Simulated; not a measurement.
A starting guess for GaN:

```yaml
crystal:
  lattice:
    - [3.12940, 0.00000, 0.00000]
    - [-1.56470, 2.71014, 0.00000]
    - [0.00000, 0.00000, 4.36162]
  atoms:
    - { symbol: Ga, position: [0.00000, 0.00000, 0.00000] }
    - { symbol: Ga, position: [0.00000, 0.00000, 0.50000] }
    - { symbol: N, position: [0.33333, 0.66667, 0.25000] }
    - { symbol: N, position: [0.66667, 0.33333, 0.75000] }
```

What pressure does DFT-r²SCAN with PAW potentials find here?

21.8 GPa.

Cell and atoms are relaxed under the start's symmetry. What changes?

The volume grows by 3.7 % and the energy changes by -456 meV/atom; space group P6_3/mmc. Structure at the end of this first relaxation, on a 9×9×6 k-mesh:
```yaml
crystal:
  lattice:
    - [2.96716, 0.00000, 0.00000]
    - [-1.48358, 2.56963, 0.00000]
    - [0.00000, 0.00000, 5.03272]
  atoms:
    - { symbol: Ga, position: [0.00000, 0.00000, 0.00000] }
    - { symbol: Ga, position: [0.00000, 0.00000, 0.50000] }
    - { symbol: N, position: [0.33333, 0.66667, 0.25000] }
    - { symbol: N, position: [0.66667, 0.33333, 0.75000] }
```

The start of the workflow was typed in or built on a structure type; the Crystallography Open Database copy checked does not list it. It is not the phase usual at ambient conditions (space group No. 186, 216). The r²SCAN relaxation kept the symmetry of its start; its stability against distortions is not shown here.

Potentials: the later of the program's two PAW sets.
